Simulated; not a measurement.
BaAg₂SnSe₄:
```cif
data_Ag4Ba2Se8Sn2
_chemical_formula_sum 'Ba2 Ag4 Sn2 Se8'
_space_group_name_H-M_alt 'I222'
_space_group_IT_number 23
_space_group_name_Hall 'I 2 2'
_cell_length_a 7.13942
_cell_length_b 7.64242
_cell_length_c 8.47785
_cell_angle_alpha 90.000
_cell_angle_beta 90.000
_cell_angle_gamma 90.000
loop_
_atom_site_label
_atom_site_type_symbol
_atom_site_symmetry_multiplicity
_atom_site_Wyckoff_symbol
_atom_site_fract_x
_atom_site_fract_y
_atom_site_fract_z
_atom_site_occupancy
Ba1 Ba 2 a 0.00000 0.00000 0.00000 1
Ag1 Ag 4 j 0.00000 0.50000 0.18692 1
Sn1 Sn 2 c 0.00000 0.00000 0.50000 1
Se1 Se 8 k 0.20463 0.19139 0.32714 1
```
(The calculation used a cell of 8 atoms; values per cell refer to that cell.)

Relaxed at zero pressure with DFT-HSE06 with PAW potentials.

Q: The volume is lowered by 6 % and shape and atoms relax at that volume. What pressure results, and how do the axes share the change?

A: 2.1 GPa; a -0.2 %, b -2.9 %, c -3.0 %; the energy rises by 10 meV/atom.

Q: The gap sampled on the k-mesh is 0.98 eV before. And after?

A: 0.79 eV.

Q: Give the new structure.

A: 
Space group I222 (No. 23); a = 7.126 Å, b = 7.417 Å, c = 8.227 Å, α = β = γ = 90.00°

```json
[
 {"atom": "Ba", "site": "2a", "symmetry": "222", "x": "0.0000", "y": "0.0000", "z": "0.0000"},
 {"atom": "Ag", "site": "4j", "symmetry": "..2", "x": "0.0000", "y": "0.5000", "z": "0.1929"},
 {"atom": "Sn", "site": "2c", "symmetry": "222", "x": "0.0000", "y": "0.0000", "z": "0.5000"},
 {"atom": "Se", "site": "8k", "symmetry": "1", "x": "0.2043", "y": "0.1987", "z": "0.3262"}
]
```

The phase is kept; no other phase was compared at this pressure.

The workflow started from a Materials Project entry (that database holds measured and hypothetical structures alike); the Crystallography Open Database files this formula in space group No. 23, but the cells were not matched. Whether it is the stable phase at ambient conditions was not checked. The HSE06 relaxation kept the symmetry of its start; whether a distortion lowers the energy is not shown. The run is not spin-polarised. Spin–orbit coupling is left out wherever it is not named.

Potentials: the later of the program's two PAW sets.
